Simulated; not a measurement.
A generator proposed this cell of Ta₃Ru₂.

Space group P6_3/mmc (No. 194). a = 2.809 Å, b = 2.809 Å, c = 22.543 Å, α = 90.00°, β = 90.00°, γ = 120.00°
| atom | site | symmetry | x | y | z |
| --- | --- | --- | --- | --- | --- |
| Ta | 4f | 3m. | 0.3333 | 0.6667 | 0.6500 |
| Ta | 2c | -6m2 | 0.3333 | 0.6667 | 0.2500 |
| Ru | 4f | 3m. | 0.3333 | 0.6667 | 0.0500 |

Method: DFT PBE, scalar-relativistic, plane waves, PAW. Settings: cutoff 420 eV, Γ-centred mesh 6×6×1 on the computed 10-atom cell, Gaussian smearing of 0.10 eV; no spin polarisation.

Formation energies are uncorrected and refer to the elements' standard structures at the same level.

**Question.** What does a single point on this coarse mesh give?

**Answer.** The pressure is 20.9 GPa (the mean over three directions, positive in compression), the largest force is 2.88 eV/Å, and the energy is +0.35 eV/atom against the elements. The shortest distance is 2.78 Å.

**Question.** Is it a good guess?

**Answer.** A rough one: relaxing gains about 0.21 eV/atom (the start's value is from the coarse mesh, so the gain is rough) in 13 ionic steps and ends at +0.14 eV/atom on the finer mesh. The symmetry stays P6_3/mmc (No. 194). The volume per atom grows by 8.0 %, from 15.4 to 16.6 Å³. The shortest distance goes from 2.78 Å (Ta–Ru, Ru–Ru and Ta–Ta) to 2.66 Å (Ru–Ru). Conventional cell: a = 2.859 Å, c = 23.495 Å. Around Ta on a site of symmetry 3m lie 3 Ru at 2.79 Å, 6 Ta at 2.86 Å and 3 Ta at 3.06 Å; Ta on a site of symmetry -6m2 is surrounded by 6 Ta at 2.86 Å and 6 Ta at 3.06 Å; Ru is surrounded by 3 Ru at 2.66 Å, 3 Ta at 2.79 Å and 6 Ru at 2.86 Å.

The last run used an 18×18×2 mesh (in the run's order of axes) for its 10-atom cell and Gaussian smearing of 0.10 eV. These runs have no spin–orbit coupling, which can matter for Ta. The relaxation can't lower the symmetry of the start, and the grade says only how near the guess is to its own end. A structure relaxed within its symmetry needn't be a true minimum. Another cell of Ta3Ru2 relaxed alike, in P6_3/mmc, lies 87 meV/atom lower, so this cell isn't the stable form at this level.

Wall time of the runs with 10 atoms in the input, where recorded: PBE single point (2 runs), 4.5 to 21 s each; PBE cell relaxation (3 runs), 44 s to 4.3 min each. They ran on one thread of Intel Xeon Platinum 8259CL (Skylake/Cascade Lake). Launch command: `dft run input.yaml --threads 1 --pin off --max-ram 2560MiB --backend cpu --events-out ev --progress --plain --runs-dir out`. This isn't a like-for-like benchmark. The hosts were shared with other jobs. The program was a development build.
